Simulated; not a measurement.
Input file for the program:

Input:
```yaml
crystal:
  lattice:
    - [3.9479998726, 0.0, 0.0]
    - [-1.9739999363, 3.4190681838, 0.0]
    - [0.0, 0.0, 33.0]
  periodic: [true, true, false]
  atoms:
    - { symbol: Ba, position: [0.6666666667, 0.3333333333, 0.4507221] }
    - { symbol: N, position: [0.0, 0.0, 0.5] }
    - { symbol: Ba, position: [0.3333333333, 0.6666666667, 0.5492779] }
kpoints:
  mp_grid: { grid: [12, 12, 1] }
hamiltonian:
  xc: r2scan
  dispersion: d4
  pseudopotentials: { kind: paw }
scf:
  occupations: { method: gaussian, width: 0.05 }
relax:
  f_tol: 0.02
  max_steps: 150
  cell: {}
output:
  eigenvalues: true
```

Output (shortened):

```
Pseudopotential: Ba, paw, valence charge 10
Pseudopotential: N, paw, valence charge 5
Functional definition: r2SCAN
Crystal: 3 atoms, lattice volume = 445.450 Å³
Basis set: ecut = 500 eV, 11275 PW (Γ), exchange–correlation on 120×120×972 points (64 copies of the dense FFT grid, shifted against one another)
Bands: 17, of which v1, the nominal top of the filled ones, is band 13 counted from 1 (12 counted from 0)
Symmetry: 12 space group operations
Space group: P-3m1 (ITA 164), of the structure as read, at distance tolerance 7.6e-5 Å
k-points: 19 of 144
SCF iter   1: F=—  HF=-12314.745727 eV  |F-HF|=—  |Δ(HF+E_count)|=         —  Δρ=3.29e-3  dr2=1.95e-1  dr2_τ=5.02e-2  ethr=1.77e-3  ⟨swp⟩=19.4  Hψ=3976  notcnv=0
preconditioner: auto → LDOS
SCF iter   2: F=—  HF=-12314.887299 eV  |F-HF|=—  |Δ(HF+E_count)|=   1.42e-1  Δρ=1.91e-3  dr2=1.62e-2  dr2_τ=4.81e-3  ethr=7.78e-4  ⟨swp⟩=4.4  Hψ=954  notcnv=0  defer=7
SCF iter   3: F=—  HF=-12314.890549 eV  |F-HF|=—  |Δ(HF+E_count)|=   3.25e-3  Δρ=1.31e-3  dr2=1.29e-2  dr2_τ=9.82e-4  ethr=6.49e-5  ⟨swp⟩=3.3  Hψ=713  notcnv=0  defer=7
SCF iter   4: F=—  HF=-12314.889065 eV  |F-HF|=—  |Δ(HF+E_count)|=   1.48e-3  Δρ=3.50e-4  dr2=1.33e-3  dr2_τ=4.60e-5  ethr=5.14e-5  ⟨swp⟩=2.2  Hψ=451  notcnv=0  defer=7
SCF iter   5: F=—  HF=-12314.889068 eV  |F-HF|=—  |Δ(HF+E_count)|=   3.03e-6  Δρ=1.26e-4  dr2=2.38e-4  dr2_τ=2.21e-6  ethr=5.33e-6  ⟨swp⟩=2.7  Hψ=559  notcnv=0  defer=7
SCF iter   6: F=—  HF=-12314.889120 eV  |F-HF|=—  |Δ(HF+E_count)|=   5.24e-5  Δρ=2.36e-5  dr2=1.01e-5  dr2_τ=1.69e-7  ethr=9.52e-7  ⟨swp⟩=3.0  Hψ=581  notcnv=0  defer=7
SCF iter   7: F=—  HF=-12314.889063 eV  |F-HF|=—  |Δ(HF+E_count)|=   5.72e-5  Δρ=1.57e-5  dr2=1.91e-6  dr2_τ=1.05e-7  ethr=4.04e-8  ⟨swp⟩=3.5  Hψ=757  notcnv=0  defer=7
SCF iter   8: F=—  HF=-12314.889063 eV  |F-HF|=—  |Δ(HF+E_count)|=   7.49e-7  Δρ=4.71e-6  dr2=3.01e-7  dr2_τ=5.09e-9  ethr=7.64e-9  ⟨swp⟩=3.6  Hψ=639  notcnv=0  defer=7
SCF iter   9: F=-12314.889064 eV  HF=-12314.889064 eV  |F-HF|=5.41e-9  |Δ(HF+E_count)|=   8.64e-8  Δρ=2.02e-6  dr2=4.17e-8  dr2_τ=1.11e-9  ethr=4.00e-10  ⟨swp⟩=13.9  Hψ=2321  notcnv=0
SCF 1 converged in 9 iterations: F = -12314.889064 eV  dr2 = 4.17e-8
relax step   1: F+E_penalty+E_count = -12314.88906356 eV  Δ(F+E_penalty+E_count) = +0.000e0 eV  max|allowed force component| = 1.097e0 eV/Å  Δτ_max = 0.0000 Å  P = -0.673 N/m  Ω = 445.450 Å³  fix = [c, alpha, beta]  reactions: c +0.000 N/m  (9 SCF iters, dr2 …
Crystal: 3 atoms, lattice volume = 445.198 Å³
iter 1 solved again at ethr=2.32e-3 eV; its pass at ethr=3.10e-3 eV (dr2=5.80e-1 eV) is discarded
SCF iter   1: F=—  HF=-12314.588808 eV  |F-HF|=—  |Δ(HF+E_count)|=         —  Δρ=6.82e-3  dr2=5.69e-1  dr2_τ=3.10e-1  ethr=2.32e-3  ⟨swp⟩=1.5  Hψ=3738  notcnv=0
preconditioner: auto → LDOS
SCF iter   2: F=—  HF=-12315.034438 eV  |F-HF|=—  |Δ(HF+E_count)|=   4.46e-1  Δρ=7.47e-3  dr2=4.29e-1  dr2_τ=4.00e-2  ethr=2.28e-3  ⟨swp⟩=4.6  Hψ=832  notcnv=0
SCF iter   3: F=—  HF=-12314.991068 eV  |F-HF|=—  |Δ(HF+E_count)|=   4.34e-2  Δρ=1.95e-3  dr2=2.91e-2  dr2_τ=2.38e-3  ethr=1.72e-3  ⟨swp⟩=2.8  Hψ=628  notcnv=0
SCF iter   4: F=—  HF=-12314.986428 eV  |F-HF|=—  |Δ(HF+E_count)|=   4.64e-3  Δρ=4.18e-4  dr2=3.67e-3  dr2_τ=3.95e-5  ethr=1.16e-4  ⟨swp⟩=3.0  Hψ=691  notcnv=0
SCF iter   5: F=—  HF=-12314.986793 eV  |F-HF|=—  |Δ(HF+E_count)|=   3.65e-4  Δρ=1.38e-4  dr2=5.56e-4  dr2_τ=6.39e-6  ethr=1.47e-5  ⟨swp⟩=2.8  Hψ=643  notcnv=0
SCF iter   6: F=—  HF=-12314.986891 eV  |F-HF|=—  |Δ(HF+E_count)|=   9.84e-5  Δρ=4.71e-5  dr2=4.66e-5  dr2_τ=5.18e-7  ethr=2.22e-6  ⟨swp⟩=2.8  Hψ=552  notcnv=0
SCF iter   7: F=—  HF=-12314.986851 eV  |F-HF|=—  |Δ(HF+E_count)|=   4.01e-5  Δρ=2.53e-5  dr2=9.30e-6  dr2_τ=1.33e-7  ethr=1.86e-7  ⟨swp⟩=3.1  Hψ=671  notcnv=0
SCF iter   8: F=—  HF=-12314.986863 eV  |F-HF|=—  |Δ(HF+E_count)|=   1.20e-5  Δρ=1.20e-5  dr2=3.92e-6  dr2_τ=1.62e-8  ethr=3.72e-8  ⟨swp⟩=3.3  Hψ=563  notcnv=0
SCF iter   9: F=-12314.986867 eV  HF=-12314.986866 eV  |F-HF|=1.37e-7  |Δ(HF+E_count)|=   3.36e-6  Δρ=3.94e-6  dr2=7.96e-8  dr2_τ=4.95e-9  ethr=1.20e-9  ⟨swp⟩=9.7  Hψ=2501  notcnv=0
the search or the solves at the SCF's close seem to have found levels that the self-consistency loop had missed (the run counts 1) …
SCF 2 converged in 9 iterations: F = -12314.986867 eV  dr2 = 7.96e-8
relax step   2: F+E_penalty+E_count = -12314.98686660 eV  Δ(F+E_penalty+E_count) = -9.780e-2 eV  max|allowed force component| = 6.260e-1 eV/Å  Δτ_max = 0.1950 Å  P = +0.756 N/m  Ω = 445.198 Å³  energy of the carried Pulay correction = +2.977e-6 eV  fix = [c, …
Crystal: 3 atoms, lattice volume = 446.626 Å³
Basis set: ecut = 500 eV, 11287 PW (Γ), exchange–correlation on 120×120×972 points (64 copies of the dense FFT grid, shifted against one another)
iter 1 solved again at ethr=3.33e-4 eV; its pass at ethr=3.10e-3 eV (dr2=8.34e-2 eV) is discarded
SCF iter   1: F=—  HF=-12314.989525 eV  |F-HF|=—  |Δ(HF+E_count)|=         —  Δρ=2.80e-3  dr2=8.35e-2  dr2_τ=4.33e-2  ethr=3.33e-4  ⟨swp⟩=2.0  Hψ=3239  notcnv=0
preconditioner: auto → LDOS
SCF iter   2: F=—  HF=-12315.059088 eV  |F-HF|=—  |Δ(HF+E_count)|=   6.96e-2  Δρ=5.46e-3  dr2=1.86e-1  dr2_τ=1.65e-2  ethr=3.33e-4  ⟨swp⟩=3.7  Hψ=807  notcnv=0  recentre
SCF iter   3: F=—  HF=-12315.030835 eV  |F-HF|=—  |Δ(HF+E_count)|=   2.83e-2  Δρ=9.91e-4  dr2=8.79e-3  dr2_τ=3.85e-4  ethr=3.33e-4  ⟨swp⟩=3.6  Hψ=667  notcnv=0
SCF iter   4: F=—  HF=-12315.029906 eV  |F-HF|=—  |Δ(HF+E_count)|=   9.29e-4  Δρ=1.76e-4  dr2=2.16e-4  dr2_τ=1.66e-5  ethr=3.52e-5  ⟨swp⟩=3.1  Hψ=639  notcnv=0
SCF iter   5: F=—  HF=-12315.029912 eV  |F-HF|=—  |Δ(HF+E_count)|=   6.25e-6  Δρ=5.67e-5  dr2=3.45e-5  dr2_τ=5.58e-7  ethr=8.65e-7  ⟨swp⟩=3.5  Hψ=632  notcnv=0
SCF iter   6: F=—  HF=-12315.029933 eV  |F-HF|=—  |Δ(HF+E_count)|=   2.07e-5  Δρ=3.20e-5  dr2=5.81e-6  dr2_τ=3.95e-7  ethr=1.38e-7  ⟨swp⟩=3.6  Hψ=761  notcnv=0
SCF iter   7: F=—  HF=-12315.029935 eV  |F-HF|=—  |Δ(HF+E_count)|=   1.53e-6  Δρ=1.13e-5  dr2=9.06e-7  dr2_τ=5.08e-8  ethr=2.32e-8  ⟨swp⟩=2.5  Hψ=599  notcnv=0
SCF iter   8: F=-12315.029935 eV  HF=-12315.029935 eV  |F-HF|=1.55e-8  |Δ(HF+E_count)|=   1.19e-7  Δρ=4.55e-6  dr2=1.15e-7  dr2_τ=3.12e-9  ethr=1.20e-9  ⟨swp⟩=11.1  Hψ=2154  notcnv=0
SCF 3 converged in 8 iterations: F = -12315.029935 eV  dr2 = 1.15e-7
relax step   3: F+E_penalty+E_count = -12315.02993452 eV  Δ(F+E_penalty+E_count) = -4.307e-2 eV  max|allowed force component| = 1.992e-2 eV/Å  Δτ_max = 0.0698 Å  P = +0.011 N/m  Ω = 446.626 Å³  energy of the carried Pulay correction = -1.387e-5 eV  fix = [c, …
Crystal: 3 atoms, lattice volume = 446.626 Å³
iter 1 solved again at ethr=2.16e-6 eV; its pass at ethr=3.10e-3 eV (dr2=5.40e-4 eV) is discarded
SCF iter   1: F=—  HF=-12315.029924 eV  |F-HF|=—  |Δ(HF+E_count)|=         —  Δρ=4.80e-6  dr2=2.44e-7  dr2_τ=3.83e-9  ethr=2.16e-6  ⟨swp⟩=4.8  Hψ=5269  notcnv=0
preconditioner: auto → LDOS
SCF iter   2: F=—  HF=-12315.029948 eV  |F-HF|=—  |Δ(HF+E_count)|=   2.42e-5  Δρ=3.26e-6  dr2=1.96e-7  dr2_τ=5.05e-9  ethr=9.75e-10  ⟨swp⟩=5.3  Hψ=1065  notcnv=0
SCF iter   3: F=—  HF=-12315.029948 eV  |F-HF|=—  |Δ(HF+E_count)|=   1.02e-8  Δρ=1.92e-6  dr2=2.60e-8  dr2_τ=2.05e-9  ethr=7.84e-10  ⟨swp⟩=2.1  Hψ=393  notcnv=0
SCF iter   4: F=—  HF=-12315.029948 eV  |F-HF|=—  |Δ(HF+E_count)|=   5.64e-8  Δρ=1.93e-6  dr2=2.76e-8  dr2_τ=2.28e-9  ethr=1.04e-10  ⟨swp⟩=3.2  Hψ=596  notcnv=0
SCF iter   5: F=—  HF=-12315.029948 eV  |F-HF|=—  |Δ(HF+E_count)|=   7.53e-9  Δρ=4.07e-7  dr2=1.33e-9  dr2_τ=4.41e-11  ethr=1.04e-10  ⟨swp⟩=2.5  Hψ=455  notcnv=0
SCF iter   6: F=—  HF=-12315.029948 eV  |F-HF|=—  |Δ(HF+E_count)|=   8.27e-9  Δρ=1.10e-7  dr2=1.37e-10  dr2_τ=3.12e-12  ethr=5.33e-12  ⟨swp⟩=3.4  Hψ=655  notcnv=0
SCF iter   7: F=—  HF=-12315.029948 eV  |F-HF|=—  |Δ(HF+E_count)|=   5.50e-9  Δρ=4.16e-8  dr2=4.18e-11  dr2_τ=3.45e-13  ethr=1.00e-12  ⟨swp⟩=3.2  Hψ=659  notcnv=0
SCF iter   8: F=-12315.029948 eV  HF=-12315.029948 eV  |F-HF|=1.46e-11  |Δ(HF+E_count)|=  2.13e-10  Δρ=7.62e-9  dr2=1.17e-12  dr2_τ=1.40e-14  ethr=1.00e-12  ⟨swp⟩=13.1  Hψ=2444  notcnv=0
SCF 4 converged in 8 iterations: F = -12315.029948 eV  dr2 = 1.17e-12
relax step   4: F+E_penalty+E_count = -12315.02994784 eV  Δ(F+E_penalty+E_count) = -1.332e-5 eV  max|allowed force component| = 1.983e-2 eV/Å  Δτ_max = 0.0000 Å  P = +0.011 N/m  Ω = 446.626 Å³  fix = [c, alpha, beta]  reactions: c +0.000 N/m  stress off …
basis re-selected at this cell: Δ(F+E_penalty+E_count) = -1.332e-5 eV, ΔP = +0.000 N/m vs the last step
the relaxation is at rest under the 12 symmetry operations that the run kept from its start: a minimum is not shown …
SCF converged after 8 iterations
Free energy (F): -12315.029948 eV
Harris-Foulkes:  -12315.029948 eV  (|F-HF|=1.46e-11)
Internal energy: -12315.025816 eV  (E = F + TS)
E sigma→0 (E₀):  -12315.027882 eV
Entropy (-TS):   -0.004132 eV (-1.377 meV/atom)
Fermi energy:    -3.206877 eV
--- Per-component energies (eV) ---
  E_band       = -410.593184
  E_kinetic    = 466.672423
  E_local      = -28147.379173  (includes V_loc(G=0)·N_el)
  E_nonlocal   = 157.615287
  E_hartree    = 13780.943665
  E_xc         = -373.488518
  E_vxc        = -379.725110  (∫ρ·V_xc dr)
  E_paw        = -10631.506998  (= ΣΔE_a)
  E_vpaw       = -89.323728  (= ΣTr[D̂ρ^β])
  E_aug_tail   = 0.000016  (compensation charges beyond the density's cutoff)
  E_vtau       = 19.659957  (kinetic-family band-sum trace: ∫τ·v_τ [+ j·A + Jᵃ·Aᵃ] dr)
  E_ewald      = 12432.124761
  E_disp       = -0.118546  (pairwise vdW)
  E_core_change = 0.111267  (= ΣΔE_core)
  E_smearing   = -0.004132  (= −TS)
  E_closure    = 0.000000  (closes the sum)
  Σ components = -12315.029948   (vs F -12315.029948, Δ=0.00e0)
  [band-id]    e_kinetic+e_local+e_nonlocal+2·e_hartree+e_vxc+e_vpaw+e_augmentation_tail+e_vtau = -410.592998   (vs E_band -410.593184, Δ=1.86e-4)
--- Forces (eV/Å), atoms counted from 1 ---
  atom   1  Ba     0.00000000     0.00000000     0.01983456
  atom   2  N      0.00000000     0.00000000     0.00000000
  atom   3  Ba     0.00000000     0.00000000    -0.01983456
  max |Σ_I F_I| component: 2.31e-18 eV/Å
--- 2D stress c σ (N/m, compression-positive) ---
        0.011185       0.000000       0.000000
        0.000000       0.011185       0.000000
        0.000000       0.000000       0.000000
  P = ½ c Tr σ = 0.0112 N/m
--- Band table (eV; the first three rows and the last of 19) ---
  k-point 0: bands = ["-32.7621", "-32.5892", "-19.0222", "-17.1665", "-17.0853", "-17.0853", "-16.9886", "-16.9886", "-15.3806", "-6.4918", "-5.6997", "-5.6997", "-4.1058", "-3.4785", "-2.0524", "-1.3082", "-0.8209"]
  k-point 1: bands = ["-32.7502", "-32.5825", "-19.0107", "-17.2422", "-17.1206", "-17.1190", "-17.0747", "-16.9924", "-15.3373", "-6.3671", "-5.7609", "-5.6661", "-3.9010", "-3.4530", "-1.9227", "-1.7128", "-0.6963"]
  k-point 2: bands = ["-32.7168", "-32.5646", "-18.9922", "-17.5004", "-17.2855", "-17.1979", "-17.1132", "-17.0143", "-15.2778", "-6.1294", "-5.7590", "-5.5837", "-3.5109", "-3.3142", "-2.2598", "-1.4951", "-0.8150"]
  k-point 18: bands = ["-32.5149", "-32.5149", "-19.1078", "-18.0067", "-18.0067", "-17.7005", "-17.2534", "-17.2534", "-15.2966", "-5.4688", "-5.4688", "-5.2173", "-2.1559", "-1.8439", "-1.8439", "-1.4935", "-0.6285"]
--- Relaxed structure (3 steps of the walk, 3 accepted, 1 SCFs on fresh bases) ---
  F+E_penalty+E_count = -12315.02994784 eV   max|allowed force component| = 1.983e-2 eV/Å   (the final SCF, on the basis selected at the relaxed cell)
  cell:  # Å, volume = 446.6260 Å³
    - [3.953208371934641, 0.0, -2.569899247996882e-128]
    - [-1.9766041859673205, 3.4235788765487207, 9.487057042498853e-128]
    - [-2.1480921459139356e-127, 7.916471104396592e-127, 33.0]
  atoms:
    - { symbol: Ba, position: [0.6666666666666666, 0.3333333333333333, 0.4545145198409066] }
    - { symbol: N, position: [0.0, 0.0, 0.5] }
    - { symbol: Ba, position: [0.3333333333333333, 0.6666666666666666, 0.5454854801590934] }
```

Cost: around 2.7 core-minutes (rough) on shared cores.

The layer was typed in or built on a layer type; whether it exists free-standing was not checked. Symmetry was held in the r²SCAN+D4 relaxation; its stability against distortions is not shown here. Scalar-relativistic: spin–orbit coupling is off unless named, which matters more the heavier the elements.

Potentials: the later of the program's two PAW sets.

The program is a plane-wave DFT code.
